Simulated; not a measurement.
TiO$_{2}$ (rutile, space group No. 136) under volume change, r²SCAN in a plane-wave PAW code, shape and atoms relaxed at each volume.

| V (Å³/atom) | E − E(relaxed) (meV/atom) | P (GPa) | gap on the k-mesh (eV) |
|---|---|---|---|
| 9.466 | [?] | [?] | [?] |
| 9.778 | 30.4 | 16.59 | 2.31 |
| 10.090 | 7.1 | 7.56 | 2.26 |
| 10.402 | 0.0 | 0.00 | 2.22 |
| 10.714 | 6.3 | -6.29 | 2.20 |
| 11.026 | [?] | [?] | [?] |
| 11.339 | 50.0 | -15.43 | 2.22 |

Problem. Some entries are withheld; supply them.

Solution. 
- 9.466, E − E(relaxed) (meV/atom): 72.8
- 9.466, P (GPa): 27.29
- 9.466, gap on the k-mesh (eV): 2.37
- 11.026, E − E(relaxed) (meV/atom): 23.7
- 11.026, P (GPa): -11.40
- 11.026, gap on the k-mesh (eV): 2.20

Problem. What does a third-order Birch–Murnaghan fit give for V₀, B₀ and B′?

Solution. V₀ = 10.40 Å³/atom, B₀ = 226 GPa, B′ = 5.2.

Space group P4_2/mnm (rutile). The r²SCAN relaxation kept the symmetry of its start. The run is not spin-polarised.

Potentials: the later of the program's two PAW sets.
